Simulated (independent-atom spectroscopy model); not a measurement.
Line intensities are computed for a thin foil, without absorption or detector efficiency. Only a fixed set of main lines is modelled (Kα, Kβ; from Sc Lℓ, Lη, Lα, Lβ1-4,6,15, Lγ1-3; from Gd Mα and Mβ, which are rough), and Siegbahn partners within 80 eV are merged at their weighted mean. Lines under 0.5 % are left out. Conditions: 100 keV beam, spectrum up to 10 keV.

Q: Every element of the compound shows at least one peak. Which elements are present, and in what ratio?

```tsv
energy (keV)	relative intensity
0.743	7.4
0.760	1.9
0.851	100.0
0.868	27.5
0.940	5.3
2.010	95.6
2.136	4.3
4.453	1.9
4.929	0.56
5.031	46.9
5.489	20.5
5.497	3.1
5.593	4.7
5.851	7.7
6.327	3.4
6.610	1.8
7.472	93.6
8.265	12.7
```

In this model the signal per atom, relative to the largest, is 1.00 for the peak at 0.851, 0.956 for the peak at 2.010, 0.938 for the peak at 5.031.

A: PrNi₂P₂. Assignments: 0.743 Ni Lℓ, 0.760 Ni Lη, 0.851 Ni Lα1,2, 0.868 Ni Lβ1, 0.940 Ni Lβ3,4, 2.010 P Kα1,2, 2.136 P Kβ1,3, 4.453 Pr Lℓ, 4.929 Pr Lη, 5.031 Pr Lα1,2, 5.489 Pr Lβ1, 5.497 Pr Lβ4, 5.593 Pr Lβ3, 5.851 Pr Lβ2,15, 6.327 Pr Lγ1, 6.610 Pr Lγ2,3, 7.472 Ni Kα1,2, 8.265 Ni Kβ1,3. Intensity over signal per atom gives Ni 100.0/1.00 ≈ 100, P 95.6/0.956 ≈ 100, Pr 46.9/0.938 ≈ 50, in the ratio 2 : 2 : 1.
